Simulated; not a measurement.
AlN (zinc blende, F-43m) under volume change, DFT-HSE06 with PAW potentials, scaled uniformly.

| V (Å³/atom) | E − E(relaxed) (meV/atom) | P (GPa) | gap on the k-mesh (eV) |
|---|---|---|---|
| 9.464 | 64.6 | 23.88 | 4.64 |
| 9.776 | [?] | [?] | [?] |
| 10.088 | [?] | [?] | [?] |
| 10.399 | 0.0 | -0.03 | 4.56 |
| 10.711 | 6.0 | -5.94 | 4.52 |
| 11.023 | 22.6 | -11.07 | 4.49 |
| 11.335 | 48.6 | -15.50 | 4.46 |

Q: Fill in the missing entries.

A: 
- 9.776, E − E(relaxed) (meV/atom): 27.2
- 9.776, P (GPa): 14.72
- 9.776, gap on the k-mesh (eV): 4.61
- 10.088, E − E(relaxed) (meV/atom): 6.5
- 10.088, P (GPa): 6.82
- 10.088, gap on the k-mesh (eV): 4.59

Q: What does a third-order Birch–Murnaghan fit give for V₀, B₀ and B′?

A: V₀ = 10.40 Å³/atom, B₀ = 212 GPa, B′ = 3.8.

Q: How does the gap respond to pressure near equilibrium?

A: dE_g/d ln V ≈ -1.0 eV, so dE_g/dP = −(dE_g/d ln V)/B₀ ≈ 4.7 meV/GPa (for the gap sampled on this mesh).

Symmetry was held in the HSE06 relaxation.

Potentials: the later of the program's two PAW sets.
